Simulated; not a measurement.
SiO2 in space group P6_322 (No. 182; Si on 4f, O on 6g, O on 2c) at seven volumes, DFT-LDA with PAW potentials, shape and atoms relaxed at each. One row is withheld.

```tsv
V (Å³/atom)	P (GPa)	gap on the k-mesh (eV)
14.090	?	?
14.554	1.96	5.47
15.019	0.88	5.45
15.483	-0.01	5.42
15.948	-0.77	5.40
16.412	-1.48	5.36
16.877	-2.19	5.31
```

Task: Fit the shown pressures and predict the withheld one.

Result: Third-order Birch–Murnaghan: P = (3/2)B₀(x^(7/2) − x^(5/2))[1 + (3/4)(B′ − 4)(x − 1)] with x = (V₀/V)^(2/3). Least squares on the six rows gives V₀ = 15.488 Å³/atom, B₀ = 28.50 GPa, B′ = 2.88. At V = 14.090, x = 1.0651 and P = 3.08 GPa. The run itself gave 3.38 GPa.

Task: Do the same for the gap.

Result: A parabola in y = ln(V/V₀) gives E_g = 5.43 + (-0.9)y + (-4)y² eV; at y = -0.0946 that is 5.48 eV. The run gave 5.51 eV.

The workflow started from a Materials Project entry (that database holds measured and hypothetical structures alike); the Crystallography Open Database copy checked does not list it. It is not the phase stable at ambient conditions (α-quartz, space group No. 152 or 154 by handedness). Symmetry was held in the LDA relaxation. At this level the phase is dynamically unstable (imaginary phonons).

Potentials: the later of the program's two PAW sets.
